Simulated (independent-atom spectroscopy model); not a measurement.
Simulated: specular X-ray reflectivity by Parratt recursion with Névot-Croce roughness and Henke factors; no beam divergence or background; θ is the grazing angle of incidence, not 2θ. Photon energy 8047.8 eV (λ = 1.5406 Å).

**Question.** A film of VO₂ lies on Si (density 2.33 g/cm³, roughness 0.39 nm). What thickness, density and surface roughness give this curve?

(θ (°), log₁₀ R): (0.070, -0.01), (0.090, -0.02), (0.110, -0.02), (0.130, -0.03), (0.150, -0.03), (0.170, -0.04), (0.190, -0.04), (0.210, -0.05), (0.230, -0.06), (0.250, -0.08), (0.270, -0.12), (0.290, -0.26), (0.310, -0.64), (0.330, -0.89), (0.350, -1.13), (0.370, -1.10), (0.390, -1.65), (0.410, -1.48), (0.430, -1.47), (0.450, -1.97), (0.470, -1.93), (0.490, -1.74), (0.510, -2.02), (0.530, -2.46), (0.550, -2.11), (0.570, -2.07), (0.590, -2.47), (0.610, -2.70), (0.630, -2.34), (0.650, -2.36), (0.670, -2.79), (0.690, -2.94), (0.710, -2.57), (0.730, -2.60), (0.750, -3.03), (0.770, -3.19), (0.790, -2.80), (0.810, -2.80), (0.830, -3.20), (0.850, -3.46), (0.870, -3.04), (0.890, -2.98), (0.910, -3.32), (0.930, -3.72), (0.950, -3.28), (0.970, -3.15), (0.990, -3.42), (1.010, -3.93), (1.030, -3.54), (1.050, -3.32)

**Answer.** The curve was made with thickness 50.2 nm, density 4.27 g/cm³ and roughness 0.47 nm. In a fit the fringe spacing fixes the thickness, the fringe contrast, and the critical angle where the film's is the higher one, the density, and the decay at high angle the roughness. Three successive clear minima on this grid, from 0.85° to 1.01°, give λ/(2Δsin θ) ≈ 55 nm without a refraction correction.
